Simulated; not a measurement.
Q: MgSe (wurtzite, P6_3mc) is relaxed with r²SCAN (plane waves, PAW). What lattice parameters of the conventional cell result?

A: a = 4.222 Å, c = 6.815 Å.

Q: Give the free coordinates with the occupied sites.

A: In one choice of origin and axes:

```tsv
atom	site	symmetry	x	y	z
Mg	2b	3m.	0.6667	0.3333	0.4982
Se	2b	3m.	0.3333	0.6667	0.3768
```

Q: Is it a metal or does it have a gap at this level?

A: A gap of 3.35 eV, direct.

The first step of the workflow began from a Materials Project structure, measured or hypothetical; the Crystallography Open Database copy checked does not list it. COD files the formula under space group No. 225, so this cell is another polymorph or a model. Whether it is the stable phase at ambient conditions was not checked. The cell was relaxed with r²SCAN under the symmetry of its start; whether a distortion lowers the energy is not shown. Spin–orbit coupling is left out wherever it is not named.

Potentials: the later of the program's two PAW sets.
